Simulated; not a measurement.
Pa₃Te

Method: PBEsol, scalar-relativistic; collinear spin; PAW, 420 eV, 8×8×8 k-mesh, Gaussian smearing of 0.05 eV. The datasets are the program's generated set soft_2.

```cif
data_structure
_symmetry_space_group_name_H-M 'P 1'
_symmetry_Int_Tables_number 1
_cell_length_a 4.5128
_cell_length_b 4.5128
_cell_length_c 4.5128
_cell_angle_alpha 90.000
_cell_angle_beta 90.000
_cell_angle_gamma 90.000
_cell_volume 91.90
loop_
_atom_site_label
_atom_site_type_symbol
_atom_site_fract_x
_atom_site_fract_y
_atom_site_fract_z
_atom_site_occupancy
Pa1 Pa 0.00000 0.50000 0.50000 1
Pa2 Pa 0.50000 0.00000 0.50000 1
Pa3 Pa 0.50000 0.50000 0.00000 1
Te1 Te 0.00000 0.00000 0.00000 1
```

The chain of runs began from a structure of the Materials Project database, expanded in volume; all values here are this work's own. Such entries can be computed or ordered models and not known phases.

```json
{"Space group": "Pm-3m (No. 221)", "Volume": "22.98 Å³/atom", "Magnetic state": "non-magnetic (the starting moments died out)", "Site spin moments": "none", "f electrons (orthogonalised atomic orbitals)": "Pa 1.89", "Formation energy from the elements (0 K, uncorrected)": "-0.42 eV/atom"}
```

Task: Estimate the band gap at this level of theory (PBEsol).

Result: zero (metallic).

The calculation's cell holds 55 valence electrons, an odd number. Without magnetic order each band takes two, so one stays part-filled and the crystal must be a metal. (Only strong correlation, outside this picture, could make a Mott insulator of it.)

Scalar-relativistic only: spin–orbit splittings of the heavy atoms' levels are missing. The starting moments died out; a magnetic state reached from other starts isn't excluded.

Time and hardware: the run behind this (4 atoms in its input, 2 SCF iterations) took 37 s of wall time on 4 threads (processor not recorded). The program was a development build.
